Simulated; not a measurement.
CaB₂C₂ in space group I4/mcm (No. 140; Ca on 4a, B on 8h, C on 8h) at seven volumes, the unnamed program at the r²SCAN level (PAW), shape and atoms relaxed at each. One row is withheld.

```json
[
 {"V (Å³/atom)": "9.611", "P (GPa)": "12.34", "gap on the k-mesh (eV)": "0.64"},
 {"V (Å³/atom)": "9.928", "P (GPa)": "?", "gap on the k-mesh (eV)": "?"},
 {"V (Å³/atom)": "10.245", "P (GPa)": "3.58", "gap on the k-mesh (eV)": "0.66"},
 {"V (Å³/atom)": "10.562", "P (GPa)": "0.00", "gap on the k-mesh (eV)": "0.68"},
 {"V (Å³/atom)": "10.879", "P (GPa)": "-3.13", "gap on the k-mesh (eV)": "0.71"},
 {"V (Å³/atom)": "11.195", "P (GPa)": "-5.88", "gap on the k-mesh (eV)": "0.74"},
 {"V (Å³/atom)": "11.512", "P (GPa)": "-8.28", "gap on the k-mesh (eV)": "0.78"}
]
```

Fit the shown pressures and predict the withheld one.

P = (3/2)B₀(x^(7/2) − x^(5/2))[1 + (3/4)(B′ − 4)(x − 1)] with x = (V₀/V)^(2/3). Least squares on the six rows gives V₀ = 10.562 Å³/atom, B₀ = 111 GPa, B′ = 3.41. At V = 9.928, x = 1.0421 and P = 7.63 GPa. The run itself gave 7.67 GPa.

Do the same for the gap.

A parabola in y = ln(V/V₀) gives E_g = 0.68 + (0.8)y + (4)y² eV; at y = -0.0619 that is 0.65 eV. The run gave 0.64 eV.

The first step of the workflow began from a Materials Project structure, measured or hypothetical; the Crystallography Open Database copy checked does not list it. With B and C taken as one species the cell has the higher symmetry P4/mmm, so it may be an ordered model of a mixed-site phase. Whether it is the stable phase at ambient conditions was not checked. The cell was relaxed with r²SCAN under the symmetry of its start; its stability against distortions is not shown here.

Potentials: the later of the program's two PAW sets.
